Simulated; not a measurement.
How far is this Al3Rh2 from the hull?

All numbers below come from DFT PBE, scalar-relativistic, plane waves, PAW. All cells share a 420 eV cutoff and Γ-centred k meshes spaced at most about 0.3 Å⁻¹ (about 0.25 or finer for metals, 2π included). No spin polarisation.

The zero of energy is the elements' standard structures at the same level; no fitted shifts are applied.

These are static total energies at zero pressure.

The competitors are the elements and 4 reference phases of this chemical system (from databases or known types: Al5Rh2, Al9Rh2, AlRh, AlRh3), relaxed at the same level; other known phases may be missing.

The candidate was reached from: Fe3Ge2 type (P-6m2).

```xyz
5
Lattice="4.1399 0.0000 0.0000 -2.0699 3.5852 0.0000 0.0000 0.0000 5.2624" Properties=species:S:1:pos:R:3 pbc="T T T"
Al    0.0000    0.0000    3.8894
Al    0.0000    0.0000    1.3730
Al    2.0699    1.1951    0.0000
Rh    2.0699    1.1951    2.6312
Rh    0.0000    2.3902    0.0000
```

Problem. Where does it stand against these competitors?

Solution. Not stable. Its formation energy is -0.479 eV/atom. The lowest competing mixture at this composition is this:

```
 phase         space group             source  share of atoms  ΔE_f (eV/atom)
  AlRh     Pm-3m (No. 221)  Materials Project          0.5333          -1.076
Al5Rh2  P6_3/mmc (No. 194)  Materials Project          0.4667          -0.733
```

The mixture lies at -0.916 eV/atom, and the candidate lies 0.44 eV/atom above it. The candidate matches no cell in the subsets of the Crystallography Open Database and the Materials Project at hand. The margin is far too high for a likely synthesis.
